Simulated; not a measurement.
InSb (NiAs type, space group No. 194), plane-wave PAW r²SCAN, all energies at zero smearing, with the estimated change up to a 700 eV cutoff added, with one set of potentials and settings (totals compare only within such a set). Cell of 4 atoms (2 In, 2 Sb): -24221.965 eV.

```
element              reference phase  E (eV/atom)
-------  ---------------------------  -----------
In       I4/mmm, 1 atoms in the cell   -5611.8204
Sb         R-3m, 2 atoms in the cell   -6499.1272
```

Formation energy per atom, worked out: (-24221.965 − 2×(-5611.8204) − 2×(-6499.1272))/4 = -0.02 eV/atom (-2 kJ per mol of atoms), at 0 K, without zero-point energy or fitted corrections.

Space group P6_3/mmc (NiAs type). The start of the workflow was typed in or built on a structure type; neither database checked (COD, Materials Project) lists it. It is not the phase usual at ambient conditions (space group No. 216). Symmetry was held in the r²SCAN relaxation; whether a distortion lowers the energy is not shown. The references are the lowest solids computed at this level, not always the standard phases. Spin–orbit coupling is left out wherever it is not named.

Potentials: the later of the program's two PAW sets.
